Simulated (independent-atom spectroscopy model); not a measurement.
Calculated thin-foil intensities (RBEB ionisation, xraylib yields and rates) for an ideal detector. Only a fixed set of main lines is modelled (Kα, Kβ; from Sc Lℓ, Lη, Lα, Lβ1-4,6,15, Lγ1-3; from Gd Mα and Mβ, which are rough), and Siegbahn partners within 80 eV are merged at their weighted mean. Lines under 0.5 % are left out. Conditions: 200 keV beam, spectrum up to 20 keV.

Task: Every element of the compound shows at least one peak. Which elements are present, and in what ratio?

| energy (keV) | relative intensity |
| --- | --- |
| 1.792 | 2.6 |
| 1.876 | 0.90 |
| 2.042 | 66.2 |
| 2.124 | 27.3 |
| 2.196 | 4.4 |
| 2.219 | 0.80 |
| 2.503 | 0.63 |
| 2.503 | 1.2 |
| 2.838 | 32.8 |
| 2.990 | 12.2 |
| 3.062 | 2.8 |
| 3.172 | 2.7 |
| 3.188 | 3.8 |
| 3.329 | 1.0 |
| 3.437 | 1.2 |
| 3.604 | 100.0 |
| 3.844 | 43.7 |
| 3.915 | 16.8 |
| 3.980 | 0.78 |
| 4.101 | 12.6 |
| 4.349 | 5.6 |
| 4.600 | 3.4 |
| 15.691 | 11.7 |
| 15.775 | 22.3 |
| 17.662 | 5.6 |
| 17.969 | 0.80 |

In this model the signal per atom, relative to the largest, is 0.993 for the peak at 2.042, 0.983 for the peak at 2.838, 1.00 for the peak at 3.604.

Result: Zr₂Sb₃Pd. Assignments: 1.792 Zr Lℓ, 1.876 Zr Lη, 2.042 Zr Lα1,2, 2.124 Zr Lβ1, 2.196 Zr Lβ3,4, 2.219 Zr Lβ2,15, 2.503 Zr Lγ2,3, 2.503 Pd Lℓ, 2.838 Pd Lα1,2, 2.990 Pd Lβ1, 3.062 Pd Lβ3,4, 3.172 Pd Lβ2,15, 3.188 Sb Lℓ, 3.329 Pd Lγ1, 3.437 Sb Lη, 3.604 Sb Lα1,2, 3.844 Sb Lβ1, 3.915 Sb Lβ3,4, 3.980 Sb Lβ6, 4.101 Sb Lβ2,15, 4.349 Sb Lγ1, 4.600 Sb Lγ2,3, 15.691 Zr Kα2, 15.775 Zr Kα1, 17.662 Zr Kβ1,3, 17.969 Zr Kβ2. Intensity over signal per atom gives Zr 66.2/0.993 ≈ 67, Pd 32.8/0.983 ≈ 33, Sb 100.0/1.00 ≈ 100, in the ratio 2 : 1 : 3.
